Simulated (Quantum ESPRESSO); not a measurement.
```
CELL_PARAMETERS angstrom
      0.00000     4.49645     4.49645
      4.49645     0.00000     4.49645
      4.49645     4.49645     0.00000
ATOMIC_POSITIONS crystal
  Cs 0.75000 0.75000 0.75000
  Cs 0.25000 0.25000 0.25000
  Na 0.50000 0.50000 0.50000
  Sc 0.00000 0.00000 0.00000
  F  0.77144 0.22856 0.22856
  F  0.22856 0.77144 0.77144
  F  0.22856 0.77144 0.22856
  F  0.77144 0.22856 0.77144
  F  0.22856 0.22856 0.77144
  F  0.77144 0.77144 0.22856
```
Geometry: a computed entry of the Materials Project; it was not checked against measured cells. It is Cs2NaScF6 in Fm-3m; whether this form has been observed was not checked. Stability against distortions was not tested. The run has no spin polarisation.

A lattice sum over point charges, one formal value an element (Cs +1, Na +1, Sc +3, F -1), with no Sternheimer factor, costs far less than a self-consistent run. Taken along the main axis of each site's self-consistent tensor, it gives:

```json
[
 {"site": "F (atoms 5, 6, 7, 8, 9, 10)", "V along that axis, point charges (a.u.)": "0.088"}
]
```

Task: How do the values of a PBE PAW density (pw.x of a modified build of Quantum ESPRESSO, JTH datasets) with the all-electron reconstruction of Petrilli and co-workers compare?

Result: 
```tsv
site	Vzz, PAW (a.u.)	PAW over point charges
F	0.336	3.8
```
  Cores are frozen. Against all-electron runs on small test molecules, this scheme's |Vzz| missed by −6 to +4 % (−29 % in KF) on F.
